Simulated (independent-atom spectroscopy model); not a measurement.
## X-ray reflectivity of AlAs / Ti / HfN / Au / GaN

Model calculation of the specular X-ray reflectivity by Parratt recursion with Névot-Croce roughness and Henke factors; no beam divergence or background; θ is the grazing angle of incidence, not 2θ. Photon energy 8047.8 eV; layers from the top.

| layer | density (g/cm³) | thickness (nm) | roughness of its top (nm) |
| --- | --- | --- | --- |
| AlAs | 3.34 | 5.46 | 0.86 |
| Ti | 4.41 | 3.74 | 0.99 |
| HfN | 12 | 16.6 | 0.57 |
| Au | 19.32 | 3.9 | 0.88 |
| GaN | 6.15 | substrate | 0.73 |

(θ (°), log₁₀ R): (0.080, -0.01), (0.110, -0.01), (0.140, -0.02), (0.170, -0.02), (0.200, -0.03), (0.230, -0.04), (0.260, -0.06), (0.290, -0.08), (0.320, -0.11), (0.350, -0.17), (0.380, -0.26), (0.410, -0.36), (0.440, -0.50), (0.470, -1.05), (0.500, -1.46), (0.530, -0.80), (0.560, -0.88), (0.590, -1.43), (0.620, -1.95), (0.650, -1.42), (0.680, -1.33), (0.710, -1.47), (0.740, -1.69), (0.770, -1.93), (0.800, -2.21), (0.830, -2.38), (0.860, -2.18), (0.890, -2.02), (0.920, -2.08), (0.950, -2.39), (0.980, -3.20), (1.010, -3.77), (1.040, -2.87), (1.070, -2.71), (1.100, -2.85), (1.130, -3.25), (1.160, -4.09), (1.190, -4.92), (1.220, -3.95), (1.250, -3.67)

The reflectivity stays below one half from 0.41° on. Away from its ends the grid shows 5 minima deeper than 0.02 in log₁₀ R, and log₁₀ R is -3.7 at 1.25°.
